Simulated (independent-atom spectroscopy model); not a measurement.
Simulated: specular X-ray reflectivity by Parratt recursion with Névot-Croce roughness and Henke factors; no beam divergence or background; θ is the grazing angle of incidence, not 2θ. Photon energy 17479.3 eV (λ = 0.7093 Å).

Problem. A film of WO₃ lies on Al₂O₃ (density 3.95 g/cm³, roughness 0.65 nm). What thickness, density and surface roughness give this curve?

(θ (°), log₁₀ R): (0.060, -0.02), (0.070, -0.03), (0.080, -0.04), (0.090, -0.04), (0.100, -0.05), (0.110, -0.06), (0.120, -0.07), (0.130, -0.08), (0.140, -0.11), (0.150, -0.15), (0.160, -0.27), (0.170, -0.68), (0.180, -0.83), (0.190, -0.94), (0.200, -1.36), (0.210, -1.51), (0.220, -1.37), (0.230, -1.48), (0.240, -1.83), (0.250, -2.11), (0.260, -1.94), (0.270, -1.85), (0.280, -1.99), (0.290, -2.33), (0.300, -2.59), (0.310, -2.41), (0.320, -2.28), (0.330, -2.35), (0.340, -2.61), (0.350, -2.97), (0.360, -2.94), (0.370, -2.72), (0.380, -2.67), (0.390, -2.82), (0.400, -3.14), (0.410, -3.43), (0.420, -3.24), (0.430, -3.06), (0.440, -3.05), (0.450, -3.24), (0.460, -3.60), (0.470, -3.81), (0.480, -3.56), (0.490, -3.39), (0.500, -3.41), (0.510, -3.62), (0.520, -4.00), (0.530, -4.17), (0.540, -3.89), (0.550, -3.73)

Solution. The curve was made with thickness 32.5 nm, density 6.94 g/cm³ and roughness 0.74 nm. In a fit the fringe spacing fixes the thickness, the fringe contrast, and the critical angle where the film's is the higher one, the density, and the decay at high angle the roughness. Three successive clear minima on this grid, from 0.41° to 0.53°, give λ/(2Δsin θ) ≈ 34 nm without a refraction correction.
